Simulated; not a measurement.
**Order or clustering in the alloy of MgO and CaO, share of CaO 0.750**

Calculated with an electronic-structure code (density functional theory, PAW, plane waves); no spin–orbit coupling unless a column names it. Rocksalt supercells of 64 atoms, O32Ca24Mg8, each with another arrangement on the 32 mixed sites. Volume and atoms (shape held) were relaxed with PBEsol at the single k point (¼, ¼, ¼) without its symmetry partners. A random alloy has 0.375 of its neighbour pairs on the mixed sites unlike.

| cell | made as | unlike share, first neighbours | second neighbours |
| --- | --- | --- | --- |
| A | clustered | 0.312 | 0.333 |
| B | quasirandom | 0.375 | 0.375 |
| C | random | 0.417 | 0.292 |
| D | unlike neighbours preferred | 0.469 | 0.208 |

Task: Which arrangement is likely lowest, and does the alloy prefer like or unlike neighbours?

Result: PBEsol: A.

```
cell  PBEsol (meV per atom above the lowest)  volume per atom (Å³)
   A                                     0.0                 12.63
   B                                     1.0                 12.59
   C                                     5.9                 12.61
   D                                    12.6                 12.62
```

By PBEsol the spread is 0.80 eV for the cell, 101 meV per atom of the rarer kind; kT is 26 meV at 300 K and 86 meV at 1000 K. The PBEsol energy rises as the share of unlike first neighbours grows (correlation 0.94), so within this cell like neighbours are preferred.

One sample of each arrangement in one small cell. Such cells bear on short-range order within one coherent crystal, not on whether the alloy separates into two; ordered cells could also gain by a change of shape or angles that was held.

Run times: 4 timed runs behind this (inputs of 64 atoms) took 21 to 30 s of wall time each, on one NVIDIA H100 GPU, with 5 threads of AMD EPYC 7R13. Launch command: `dft run in.yaml --threads 5 --pin off --max-ram 61750MiB --runs-dir r --events-out ev --progress --plain --backend cuda --devices 0, --max-vram 37GiB`. The hosts were shared with other jobs. The program was a development build.
